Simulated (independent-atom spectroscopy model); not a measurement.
X-ray reflectivity of Zr / Ni / TiO₂ / Si

Calculated: specular X-ray reflectivity by Parratt recursion with Névot-Croce roughness and Henke factors; no beam divergence or background; θ is the grazing angle of incidence, not 2θ. Photon energy 8047.8 eV; layers from the top.

```
layer  density (g/cm³)  thickness (nm)  roughness of its top (nm)
   Zr             6.33            2.62                       0.18
   Ni             8.06            7.77                       0.87
 TiO₂             3.96            1.64                       0.32
   Si             2.33       substrate                       0.55
```

(θ (°), log₁₀ R): (0.100, -0.01), (0.150, -0.02), (0.200, -0.03), (0.250, -0.05), (0.300, -0.10), (0.350, -0.19), (0.400, -0.38), (0.450, -0.76), (0.500, -1.43), (0.550, -2.88), (0.600, -2.40), (0.650, -2.02), (0.700, -2.01), (0.750, -2.20), (0.800, -2.56), (0.850, -3.18), (0.900, -3.84), (0.950, -3.30), (1.000, -3.01), (1.050, -2.92), (1.100, -2.97), (1.150, -3.12), (1.200, -3.35), (1.250, -3.65), (1.300, -3.89), (1.350, -3.85), (1.400, -3.69), (1.450, -3.58), (1.500, -3.55), (1.550, -3.60), (1.600, -3.73), (1.650, -3.95), (1.700, -4.26), (1.750, -4.49), (1.800, -4.37), (1.850, -4.16), (1.900, -4.04), (1.950, -4.02), (2.000, -4.11), (2.050, -4.30), (2.100, -4.62), (2.150, -4.97), (2.200, -4.90), (2.250, -4.63), (2.300, -4.46), (2.350, -4.41), (2.400, -4.47), (2.450, -4.64), (2.500, -4.92), (2.550, -5.25), (2.600, -5.28), (2.650, -5.04), (2.700, -4.86), (2.750, -4.79), (2.800, -4.82), (2.850, -4.95), (2.900, -5.17), (2.950, -5.43), (3.000, -5.55), (3.050, -5.41)

The reflectivity stays below one half from 0.4° on. Away from its ends the grid shows 7 minima deeper than 0.02 in log₁₀ R, and log₁₀ R is -5.4 at 3.05°.
